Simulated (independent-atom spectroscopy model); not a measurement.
**Li₃SbS₄: microprobe k-ratios**

Material: Li₃SbS₄, density 2.572 g/cm³ (from a DFT-relaxed cell). Simulated microprobe data: single-scattering Monte Carlo (8000 tracks, Dirac elastic cross sections, Joy-Luo stopping), k-ratios against notional pure-element standards, absorption on the way out, no fluorescence or Coster-Kronig feeding. H to Be give no line.

Beam 20 keV at normal incidence, take-off angle 52.5°.

```
 line  mass share (%)  k-ratio  k / mass fraction  escaping fraction  mean depth (nm)
Sb Lα            45.0    0.366               0.81               0.83             1000
 S Kα            47.4    0.447               0.94               0.79             1100
```

Run: 0.91 s of CPU time on 1 thread of Intel(R) Xeon(R) Processor @ 2.60GHz (shared host), peak memory 0.87 GiB. The time includes the standards where they had not yet been cached.
